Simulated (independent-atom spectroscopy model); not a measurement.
Calculated for a thin film: kinematic factor at the mean atomic weight, Rutherford cross section in the laboratory frame with L'Ecuyer screening, area = atoms × cross section. Energy loss, isotope splitting and nuclear resonances are left out, resolution is ideal, and atoms about as light as the ion give no peak. Conditions: 2 MeV ⁴He ions, scattering angle 170°.

Question: Which composition gives this spectrum?

```tsv
energy (keV)	relative intensity
505	0.66
1131	4.4
1709	89.2
1814	100.0
```

In this model the signal per atom, relative to the largest, is 0.00664 for the peak at 505, 0.0438 for the peak at 1131, 0.446 for the peak at 1709, 1.00 for the peak at 1814.

A. Dy₂Si₂Ru₂C
B. DySiRu₂C
C. Dy₂Si₃RuC
D. Dy₂Si₃RuC₂

Answer: B. Assignments: 505 C, 1131 Si, 1709 Ru, 1814 Dy. Intensity over signal per atom gives C 0.66/0.00664 ≈ 100, Si 4.4/0.0438 ≈ 100, Ru 89.2/0.446 ≈ 200, Dy 100.0/1.00 ≈ 100, in the ratio 1 : 1 : 2 : 1.
